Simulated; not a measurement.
B:
```xyz
4
Lattice="1.4490 -4.1920 0.0000 1.4490 4.1920 0.0000 0.0000 0.0000 26.0000" Properties=species:S:1:pos:R:3 pbc="T T F"
B      1.4490    -2.4728    13.0000
B      1.4490    -0.8065    13.0000
B      1.4490     0.8065    13.0000
B      1.4490     2.4728    13.0000
```
Free-standing layer in the xy plane with vacuum along z and no interaction between images.

In-plane strain on the r²SCAN+D4-relaxed layer, atoms relaxed; plane-wave PAW r²SCAN+D4. Strained cells keep their symmetry and size, so buckling under compression is not allowed; words on stability below refer to the unstrained layer.

```csv
strain x / y (%),ΔE (meV/atom),tension xx (N/m),tension yy (N/m),work function (eV)
-2 / -2,18.8,-5.10,-5.26,4.78
-1 / 0,___,___,___,___
0 / -1,___,___,___,___
0 / 0,0.0,0.00,0.00,4.82
0 / 1,2.0,0.27,2.08,4.81
1 / 0,1.9,2.00,0.28,4.85
2 / 2,17.1,4.24,4.39,4.86
4 / 4,65.2,7.66,8.04,4.88
```

**Question.** Some entries are withheld; supply them.

**Answer.** 
- -1 / 0, ΔE (meV/atom): 2.0
- -1 / 0, tension xx (N/m): -2.08
- -1 / 0, tension yy (N/m): -0.30
- -1 / 0, work function (eV): 4.80
- 0 / -1, ΔE (meV/atom): 2.0
- 0 / -1, tension xx (N/m): -0.32
- 0 / -1, tension yy (N/m): -2.13
- 0 / -1, work function (eV): 4.83

Space group Cmmm (χ3 borophene-type). The layer was typed in or built on a layer type; whether it exists free-standing was not checked. It is flat by the symmetry kept. The r²SCAN+D4 relaxation kept the symmetry of its start; whether a distortion lowers the energy is not shown.

Potentials: the later of the program's two PAW sets.
